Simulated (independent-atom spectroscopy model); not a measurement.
# X-ray reflectivity of InP / SrTiO₃

Calculated: specular X-ray reflectivity by Parratt recursion with Névot-Croce roughness and Henke factors; no beam divergence or background; θ is the grazing angle of incidence, not 2θ. Photon energy 8047.8 eV; layers from the top.

| layer | density (g/cm³) | thickness (nm) | roughness of its top (nm) |
| --- | --- | --- | --- |
| InP | 4.77 | 7.48 | 0.82 |
| SrTiO₃ | 5.12 | substrate | 0.54 |

(θ (°), log₁₀ R): (0.100, -0.03), (0.150, -0.04), (0.200, -0.06), (0.250, -0.10), (0.300, -0.22), (0.350, -1.16), (0.400, -1.63), (0.450, -1.87), (0.500, -2.04), (0.550, -2.20), (0.600, -2.37), (0.650, -2.56), (0.700, -2.78), (0.750, -3.01), (0.800, -3.25), (0.850, -3.49), (0.900, -3.68), (0.950, -3.81), (1.000, -3.89), (1.050, -3.95), (1.100, -4.03), (1.150, -4.13), (1.200, -4.26), (1.250, -4.43), (1.300, -4.64), (1.350, -4.88), (1.400, -5.15), (1.450, -5.40), (1.500, -5.55), (1.550, -5.60), (1.600, -5.60), (1.650, -5.61), (1.700, -5.67), (1.750, -5.77), (1.800, -5.93), (1.850, -6.13), (1.900, -6.41), (1.950, -6.78), (2.000, -7.26), (2.050, -7.76), (2.100, -7.69), (2.150, -7.44), (2.200, -7.30), (2.250, -7.27), (2.300, -7.32), (2.350, -7.43), (2.400, -7.61), (2.450, -7.85), (2.500, -8.18), (2.550, -8.62)

The reflectivity stays below one half from 0.35° on. Away from its ends the grid shows 1 minimum deeper than 0.02 in log₁₀ R, and log₁₀ R is -8.6 at 2.55°.
